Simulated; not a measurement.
TaRu:
Space group P4/mmm (No. 123); a = 3.046 Å, b = 3.046 Å, c = 3.390 Å, α = 90.00°, β = 90.00°, γ = 90.00°

| atom | site | symmetry | x | y | z |
|---|---|---|---|---|---|
| Ta | 1d | 4/mmm | 0.5000 | 0.5000 | 0.5000 |
| Ru | 1a | 4/mmm | 0.0000 | 0.0000 | 0.0000 |

Relaxed with r²SCAN.

Q: Decompose the optical modes at the zone centre into irreducible representations, and say which are infrared and Raman allowed.

A: Point group 4/mmm: Γ_opt = A2u + Eu. Infrared: A2u, Eu. Raman: none.

Q: Assign frequencies (DFPT, DFT-r²SCAN with PAW potentials).

A: A2u 146, Eu 154 cm⁻¹.

The workflow started from a Materials Project entry (that database holds measured and hypothetical structures alike); the Crystallography Open Database files this formula in space group No. 123, but the cells were not matched. Whether it is the stable phase at ambient conditions was not checked. The cell was relaxed with r²SCAN under the symmetry of its start; whether a distortion lowers the energy is not shown. No spin polarisation was allowed. As this level gives no gap, phonon frequencies hold no LO–TO term and depend on the k-mesh and smearing (Fermi–Dirac, 0.1 eV here). Axis ratios of metals converge slowly with the k-mesh, so a and c are less sure than the volume. Scalar-relativistic: spin–orbit coupling is off unless named, which matters more the heavier the elements.

Potentials: the later of the program's two PAW sets.
